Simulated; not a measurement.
The end point of a relaxation of VN. Computed with PBEsol (plane waves to 420 eV, PAW, scalar-relativistic).

```
CELL_PARAMETERS angstrom
      0.00000     2.03657     2.03657
      2.03657     0.00000     2.03657
      2.03657     2.03657     0.00000
ATOMIC_POSITIONS crystal
  N  0.00000 0.00000 0.00000
  V  0.50000 0.50000 0.50000
```

Q: Find the space group and the Wyckoff positions (tolerance 0.01 Å).

A: Space group Fm-3m (No. 225); a = b = c = 4.0731 Å, α = β = γ = 90.00°

```csv
atom,site,symmetry,x,y,z
N,4a,m-3m,0.0000,0.0000,0.0000
V,4b,m-3m,0.5000,0.5000,0.5000
```

This is the rock salt type.

Q: Give the shortest distances between elements (the closest pairs, up to four, under 3.6 Å).

A: N–V 2.04 Å; N–N 2.88 Å; V–V 2.88 Å.

```json
{
  "volume_per_atom": "8.45 Å³",
  "band_gap": "zero (metallic)",
  "Density of states at the Fermi level": "about 0.78 states/eV/atom (0.05 eV Fermi–Dirac broadening, 20×20×20 k-mesh)",
  "magnetic_moment": "zero (the starting moments vanished)"
}
```

No spin polarisation in the result: the starting moments vanished.

The run could not lose the symmetry of its start.

All atoms sit on sites fixed by symmetry, so only the cell could relax.
